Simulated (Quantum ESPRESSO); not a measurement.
**Electric field gradients in Cs2NaScCl6**

```yaml
crystal:
  lattice:
    - [0.00000, 5.33247, 5.33247]
    - [5.33247, 0.00000, 5.33247]
    - [5.33247, 5.33247, 0.00000]
  atoms:
    - { symbol: Cs, position: [0.75000, 0.75000, 0.75000] }
    - { symbol: Cs, position: [0.25000, 0.25000, 0.25000] }
    - { symbol: Na, position: [0.50000, 0.50000, 0.50000] }
    - { symbol: Sc, position: [0.00000, 0.00000, 0.00000] }
    - { symbol: Cl, position: [0.76473, 0.23527, 0.23527] }
    - { symbol: Cl, position: [0.23527, 0.76473, 0.76473] }
    - { symbol: Cl, position: [0.23527, 0.76473, 0.23527] }
    - { symbol: Cl, position: [0.76473, 0.23527, 0.76473] }
    - { symbol: Cl, position: [0.23527, 0.23527, 0.76473] }
    - { symbol: Cl, position: [0.76473, 0.76473, 0.23527] }
```
The cell comes from the Materials Project (a computed structure). It is Cs2NaScCl6 in Fm-3m; whether this form has been observed was not checked. Stability against distortions was not tested. The run has no spin polarisation.

Computed: field gradients by a PBE PAW density (pw.x of a modified build of Quantum ESPRESSO, JTH datasets) with the all-electron reconstruction of Petrilli and co-workers, 30 Ha, k-mesh 4×4×4 through Γ.

| site | site symmetry | Vzz (a.u.) | η_Q | ∣C_Q∣ (MHz) |
|---|---|---|---|---|
| Cs (atoms 1, 2) | -43m | 0 | – | 0 (¹³³Cs) |
| Na (atom 3) | m-3m | 0 | – | 0 (²³Na) |
| Sc (atom 4) | m-3m | 0 | – | 0 (⁴⁵Sc) |
| Cl (atoms 5, 6, 7, 8, 9, 10) | 4mm | 0.623 | 0.00 | 12.0 (³⁵Cl) |

Quadrupole moments taken as inputs (sizes, barn, from the tables of PySCF and pymatgen): ¹³³Cs 0.00343, ²³Na 0.104, ⁴⁵Sc 0.22, ³⁵Cl 0.0817.

Convention: |Vzz| is the largest principal value, η_Q = (Vxx − Vyy)/Vzz, |C_Q| = |eQVzz/h|. Cores are frozen. Against all-electron runs on small test molecules, this scheme's |Vzz| missed by −3 to −9 % on Cl. The structure is static (0 K, no zero-point motion).
